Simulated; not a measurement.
An input:

Input:
```yaml
crystal:
  lattice:
    - [2.17724627, 1.2570337201, 17.7990746196]
    - [-2.17724627, 1.2570337201, 17.7990746196]
    - [0.0, -2.5140674401, 17.7990746196]
  atoms:
    - { symbol: Ba, position: [0.0, 0.0, 0.0] }
    - { symbol: Sr, position: [0.5982276025, 0.5982276025, 0.5982276025] }
    - { symbol: Sr, position: [0.4017723975, 0.4017723975, 0.4017723975] }
    - { symbol: Sr, position: [0.1994417204, 0.1994417204, 0.1994417204] }
    - { symbol: Sr, position: [0.8005582796, 0.8005582796, 0.8005582796] }
kpoints:
  mp_grid: { grid: [11, 11, 11] }
hamiltonian:
  xc: r2scan
  pseudopotentials: { kind: paw }
scf:
  occupations: { method: gaussian, width: 0.1 }
relax:
  f_tol: 0.01
  max_steps: 60
  cell: { stress_tol: 0.004 }
output: { eigenvalues: true }
```

Task: How many symmetry operations and irreducible k-points will the run report?

Result: 12 operations, 146 of 1331 k-points.

Task: With a cutoff of 500 eV, how many plane waves at Γ?

Result: 7373.

It took roughly 8 core-minutes on shared server cores.

Space group R-3m. The first step of the workflow began from a Materials Project structure, measured or hypothetical; the Crystallography Open Database copy checked does not list it. With Ba and Sr taken as one species the cell has the higher symmetry Fm-3m, so it may be an ordered model of a mixed-site phase. Whether it is the stable phase at ambient conditions was not checked. The r²SCAN relaxation kept the symmetry of its start; its stability against distortions is not shown here. Scalar-relativistic: spin–orbit coupling is off unless named, which matters more the heavier the elements.

Potentials: the later of the program's two PAW sets.

The program is a plane-wave DFT code.
